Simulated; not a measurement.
Input file for the program:

Input:
```yaml
crystal:
  lattice:
    - [-1.7322091773, 1.7322091773, 2.1543875212]
    - [1.7322091773, -1.7322091773, 2.1543875212]
    - [1.7322091773, 1.7322091773, -2.1543875212]
  atoms:
    - { symbol: Hf, position: [0.0, 0.0, 0.0] }
    - { symbol: H, position: [0.25, 0.75, 0.5] }
    - { symbol: H, position: [0.75, 0.25, 0.5] }
kpoints:
  mp_grid: { grid: [17, 17, 17] }
  band_path:
    path:
      - [[0.0, 0.0, 0.0], [0.0, 0.0, 0.5], [0.25, 0.25, 0.25], [0.0, 0.5, 0.0], [0.0, 0.0, 0.0], [0.5, 0.5, -0.5], [0.4116192285, 0.5883807715, -0.4116192285]]  # Γ-X-P-N-Γ-M-S
      - [[-0.4116192285, 0.4116192285, 0.4116192285], [0.0, 0.0, 0.0]]  # S_0-Γ
      - [[0.0, 0.0, 0.5], [-0.323238457, 0.323238457, 0.5]]  # X-R
      - [[0.5, 0.5, -0.323238457], [0.5, 0.5, -0.5]]  # G-M
    npoints: 12
hamiltonian:
  xc: r2scan
  pseudopotentials: { kind: paw }
scf:
  n_extra_bands: 8
  convergence: { dr2_threshold: 0.0000000001 }
  occupations: { method: gaussian, width: 0.05 }
checkpoint: { write: metal.run }
output:
  forces: true
  stress: true
  eigenvalues: true
  cutoff_correction: 700 eV
  dos:
    e_range: [-15.0, 12.0]
    de: 0.05
    nscf_kmesh: { grid: [25, 25, 25] }
    projected: { site_lists: { cell: [H, Hf] } }
```

Output (shortened):

```
Pseudopotential: Hf, paw, valence charge 26
Pseudopotential: H, paw, valence charge 1
Functional definition: r2SCAN
Crystal: 3 atoms, lattice volume = 25.857 Å³
Basis set: ecut = 500 eV, 635 PW (Γ), exchange–correlation on 96×96×96 points (64 copies of the dense FFT grid, shifted against one another)
Bands: 22, of which v1, the nominal top of the filled ones, is band 14 counted from 1 (13 counted from 0)
Symmetry: 16 space group operations
Space group: I4/mmm (ITA 139), of the structure as read, at distance tolerance 3.0e-5 Å
k-points: 405 of 4913
SCF iter   1: F=—  HF=-15766.535052 eV  |F-HF|=—  |Δ(HF+E_count)|=         —  Δρ=6.99e-3  dr2=7.85e-3  dr2_τ=3.79e-2  ethr=1.77e-3  ⟨swp⟩=5.4  Hψ=37568  notcnv=0  defer=210
preconditioner: auto → Kerker (q_TF=auto, 2.765 Å⁻¹)
SCF iter   2: F=—  HF=-15766.553580 eV  |F-HF|=—  |Δ(HF+E_count)|=   1.85e-2  Δρ=3.94e-3  dr2=2.44e-3  dr2_τ=8.38e-4  ethr=2.80e-5  ⟨swp⟩=2.6  Hψ=21649  notcnv=0  defer=790
SCF iter   3: F=—  HF=-15766.553370 eV  |F-HF|=—  |Δ(HF+E_count)|=   2.10e-4  Δρ=3.03e-3  dr2=1.40e-3  dr2_τ=9.47e-5  ethr=8.73e-6  ⟨swp⟩=2.3  Hψ=13238  notcnv=0  defer=790
SCF iter   4: F=—  HF=-15766.553884 eV  |F-HF|=—  |Δ(HF+E_count)|=   5.14e-4  Δρ=1.16e-3  dr2=1.91e-4  dr2_τ=1.09e-5  ethr=5.00e-6  ⟨swp⟩=2.0  Hψ=15952  notcnv=0  defer=790
SCF iter   5: F=—  HF=-15766.553949 eV  |F-HF|=—  |Δ(HF+E_count)|=   6.48e-5  Δρ=2.58e-4  dr2=9.23e-6  dr2_τ=6.29e-7  ethr=6.81e-7  ⟨swp⟩=2.0  Hψ=9339  notcnv=0  defer=790
SCF iter   6: F=—  HF=-15766.553953 eV  |F-HF|=—  |Δ(HF+E_count)|=   4.14e-6  Δρ=4.21e-5  dr2=4.04e-7  dr2_τ=2.56e-8  ethr=3.30e-8  ⟨swp⟩=2.2  Hψ=12872  notcnv=0  defer=790
SCF iter   7: F=—  HF=-15766.553954 eV  |F-HF|=—  |Δ(HF+E_count)|=   7.39e-7  Δρ=1.08e-5  dr2=3.32e-8  dr2_τ=3.87e-10  ethr=1.44e-9  ⟨swp⟩=2.7  Hψ=13738  notcnv=0  defer=790
SCF iter   8: F=—  HF=-15766.553954 eV  |F-HF|=—  |Δ(HF+E_count)|=   5.67e-9  Δρ=1.70e-6  dr2=4.04e-10  dr2_τ=4.34e-11  ethr=1.19e-10  ⟨swp⟩=2.0  Hψ=9352  notcnv=0  defer=790
SCF iter  10: F=-15766.553954 eV  HF=-15766.553954 eV  |F-HF|=3.64e-12  |Δ(HF+E_count)|=  1.07e-10  Δρ=1.39e-7  dr2=4.28e-12  dr2_τ=6.24e-13  ethr=1.00e-12  ⟨swp⟩=4.0  Hψ=27523  notcnv=0
SCF 1 converged in 10 iterations: F = -15766.553954 eV  dr2 = 4.28e-12
NSCF: frozen V_eff on 112 k-points
NSCF: frozen V_eff on 1183 k-points
SCF converged after 10 iterations
Free energy (F): -15766.553954 eV
Harris-Foulkes:  -15766.553954 eV  (|F-HF|=3.64e-12)
Internal energy: -15766.553363 eV  (E = F + TS)
E sigma→0 (E₀):  -15766.553658 eV
Entropy (-TS):   -0.000591 eV (-0.197 meV/atom)
Estimated correction to a cutoff of 700 eV: -0.001599 eV
Fermi energy:    18.770449 eV
--- Per-component energies (eV) ---
  E_band       = -9.680491
  E_kinetic    = 454.008587
  E_local      = -5302.938989  (includes V_loc(G=0)·N_el)
  E_nonlocal   = -1246.028349
  E_hartree    = 2484.035464
  E_xc         = -302.726744
  E_vxc        = -320.560214  (∫ρ·V_xc dr)
  E_paw        = -6952.354968  (= ΣΔE_a)
  E_vpaw       = 1422.060309  (= ΣTr[D̂ρ^β])
  E_aug_tail   = -0.000937  (compensation charges beyond the density's cutoff)
  E_vtau       = 15.708089  (kinetic-family band-sum trace: ∫τ·v_τ [+ j·A + Jᵃ·Aᵃ] dr)
  E_ewald      = -4900.868949
  E_core_change = 0.321522  (= ΣΔE_core)
  E_smearing   = -0.000591  (= −TS)
  E_closure    = 0.000000  (closes the sum)
  Σ components = -15766.553954   (vs F -15766.553954, Δ=0.00e0)
  [band-id]    e_kinetic+e_local+e_nonlocal+2·e_hartree+e_vxc+e_vpaw+e_augmentation_tail+e_vtau = -9.680576   (vs E_band -9.680491, Δ=-8.51e-5)
--- Forces (eV/Å), atoms counted from 1 ---
  atom   1  Hf     0.00000000     0.00000000     0.00000000
  atom   2  H      0.00000000     0.00000000     0.00000000
  atom   3  H      0.00000000     0.00000000     0.00000000
  max |Σ_I F_I| component: 2.17e-19 eV/Å
--- Stress (GPa, compression-positive) ---
        0.058323       0.000000       0.000000
        0.000000       0.058323       0.000000
        0.000000       0.000000      -0.137839
  P = ⅓ Tr σ = -0.0071 GPa (-0.071 kbar)
--- Band table (eV; the first three rows and the last of 405) ---
  k-point 0: bands = ["-45.6123", "-13.4240", "-13.4240", "-13.3703", "5.8535", "5.9720", "5.9720", "5.9842", "6.0136", "6.0136", "6.0392", "6.6959", "17.1440", "18.2666", "18.2666", "19.3240", "20.6697", "22.2091", "30.5829", "31.0955", "31.0955", "34.6378"]
  k-point 1: bands = ["-45.6107", "-13.4466", "-13.4275", "-13.3782", "5.8570", "5.9703", "5.9730", "5.9847", "6.0120", "6.0125", "6.0375", "6.8232", "16.2864", "18.3742", "19.2575", "19.3792", "20.5422", "22.1004", "29.7949", "31.2212", "32.3725", "34.6565"]
  k-point 2: bands = ["-45.6061", "-13.5108", "-13.4375", "-13.4008", "5.8672", "5.9677", "5.9758", "5.9859", "6.0076", "6.0091", "6.0327", "7.1949", "15.1739", "18.6947", "19.5473", "20.0341", "20.7649", "22.0020", "29.2626", "31.5382", "34.1112", "34.6260"]
  k-point 404: bands = ["-45.5481", "-13.9544", "-13.7193", "-13.7105", "5.9555", "5.9676", "5.9732", "5.9743", "5.9951", "6.0145", "6.0157", "10.4446", "13.8930", "14.7671", "23.0440", "23.6136", "23.7941", "24.2158", "25.1116", "27.8825", "31.3018", "34.5451"]
```

Cost: very roughly 30 core-seconds on shared cores.

The workflow started from a Materials Project entry (that database holds measured and hypothetical structures alike); the Crystallography Open Database files this formula in space group No. 139, but the cells were not matched. Its standing as an ambient phase is unchecked. Symmetry was held in the r²SCAN relaxation; whether a distortion lowers the energy is not shown. No spin polarisation was allowed. Scalar-relativistic: spin–orbit coupling is off unless named, which matters more the heavier the elements.

Potentials: the later of the program's two PAW sets.

The program is a plane-wave DFT code.
